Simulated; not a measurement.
According to DFT-PBE with PAW potentials, NaYS2 in the trigonal phase (R-3m; Y on 3b, Na on 3a, S on 6c) relaxes to a = 3.985 Å, c = 20.045 Å. Y has 6 nearest neighbours from 2.75 Å (octahedral); Na has 6 nearest neighbours from 2.94 Å (octahedral); S has 6 nearest neighbours from 2.75 Å (octahedral). Its formation energy from the elements is -1880 meV/atom, with no fitted shifts.

It is gapped at this level: 2.32 eV (indirect). The valence maximum lies at Γ and the conduction minimum at F (3 equivalent valleys). The electron mass is 0.35, 0.53, 2.0 mₑ (principal values).

An equation-of-state fit gives a bulk modulus of 44.4 GPa.

The measured cell (COD 2019542, doi:10.1107/S2053229614009607; 302 K, pressure taken as ambient) has 22.49 Å³ per atom; the computed volume differs by 2.1 %, which includes thermal expansion and zero-point motion.

The workflow started from an entry of the Crystallography Open Database (COD, 302 K). Whether it is the stable phase at ambient conditions was not checked. Symmetry was held in the PBE relaxation; its stability against distortions is not shown here. The run is not spin-polarised. The references are the lowest solids computed at this level, not always the standard phases. Scalar-relativistic: spin–orbit coupling is off unless named, which matters more the heavier the elements.

Potentials: the later of the program's two PAW sets.
